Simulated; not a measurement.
Polymorphs and borrowed structures of SrO

SrO was placed in 15 structures, taken from a database of computed structures, borrowed from other compounds or built from prototypes, and relaxed with PBEsol and then r2SCAN+rVV10 in a PAW code, symmetry kept. Energies are static, from a final single point; gaps are the least over its mesh and special points. Computed values for non-magnetic cells; some structures come from databases, others from prototypes and may be hypothetical.

```csv
start,ends in,volume (Å³/atom),"energy, r2SCAN+rVV10 (meV/atom)","gap, r2SCAN+rVV10 (eV)",shaken (PBEsol)
rocksalt,Fm-3m,16.98,0,3.75,returns (8 atoms)
CsCl type,Pm-3m,14.74,358,3.28,falls 291 meV
BeO type (No. 186),P6_3/mmc,20.10,109,2.96,returns (8 atoms)
HgF type (No. 139),I4/mmm,22.38,262,1.75,returns (8 atoms)
h-MgO type,P6_3/mmc,20.10,109,2.96,returns (8 atoms)
NiAs type,P6_3/mmc,16.99,151,3.95,returns (8 atoms)
InSe type (No. 12),Cmcm,16.86,198,3.97,falls 186 meV
wurtzite,P6_3/mmc,20.10,109,2.96,returns (8 atoms)
BN type (No. 160),F-43m,21.55,243,2.81,returns (8 atoms)
database cell Fm-3m (2 atoms),Fm-3m,16.98,0,3.75,returns (8 atoms)
CsCl type (No. 221),Pm-3m,14.74,358,3.28,falls 291 meV
zincblende,F-43m,21.55,243,2.81,returns (8 atoms)
TlCl type (No. 63),Cmcm,16.86,198,3.97,falls 186 meV
CdTe type (No. 36),P6_3/mmc,20.10,109,2.95,returns (8 atoms)
4H polytype,P6_3mc,21.47,222,2.88,returns (8 atoms)
```
Energies count from the lowest cell; the last column tells what a randomly displaced small cell does when relaxed without symmetry, which tests only the distortions that fit it.

Of the symmetric cells the lowest is the one started from database cell Fm-3m (2 atoms), which ends in Fm-3m (No. 225), 109 meV an atom below the next (h-MgO type). With PBEsol some shaken cells land within 15 meV an atom of the lowest symmetric one. Other structures, not tried here, could lie lower.

The start from rocksalt relaxes into the same structure as database cell Fm-3m (2 atoms). The start from CdTe type (No. 36), wurtzite, BeO type (No. 186) relaxes into the same structure as h-MgO type. The start from InSe type (No. 12) relaxes into the same structure as TlCl type (No. 63). The start from BN type (No. 160) relaxes into the same structure as zincblende. The start from CsCl type (No. 221) relaxes into the same structure as CsCl type. The cells shaken are PBEsol's, whose volumes can differ from those tabled by ten per cent. The falls are PBEsol's, in meV an atom on the shaken cell's own mesh; a cell that falls isn't a minimum, and its place in the table may change once it distorts.

The cells in order of energy (the first three):
- database cell Fm-3m (2 atoms): Fm-3m, 16.98 Å³ an atom. Sr has 6 O at 2.57 Å; O has 6 Sr at 2.57 Å.
- h-MgO type: P6_3/mmc, 20.10 Å³ an atom. Sr is surrounded by 5 O at 2.46–2.57 Å; O is surrounded by 5 Sr at 2.46–2.57 Å.
- NiAs type: P6_3/mmc, 16.99 Å³ an atom. Around Sr lie 6 O at 2.57 Å; around O lie 6 Sr at 2.57 Å.

The lowest symmetric cell:
```
Sr O
1.0
     0.00000    2.57042    2.57042
     2.57042    0.00000    2.57042
     2.57042    2.57042    0.00000
Sr O
1 1
Direct
  0.50000 0.50000 0.50000
  0.00000 0.00000 0.00000
```

Spin-orbit coupling is left out.

Wall times with 2 to 8 atoms in the input: r2SCAN+rVV10 single point (15 runs), 1.9 to 41 s each; r2SCAN+rVV10 relaxation (15 runs), 4.5 s to 3 min each; PBEsol relaxation (30 runs), 0.71 s to 7.8 min each. They ran on 2 to 4 threads of various AMD EPYC, Arm Neoverse and Intel Xeon processors. Launch command of the longest: `dft run input.yaml --threads 2 --pin off --max-ram 2211MiB --backend cpu --events-out ev --progress --plain --runs-dir out`. This isn't a like-for-like benchmark. The hosts were shared, so the times are rough. The program was a development build.
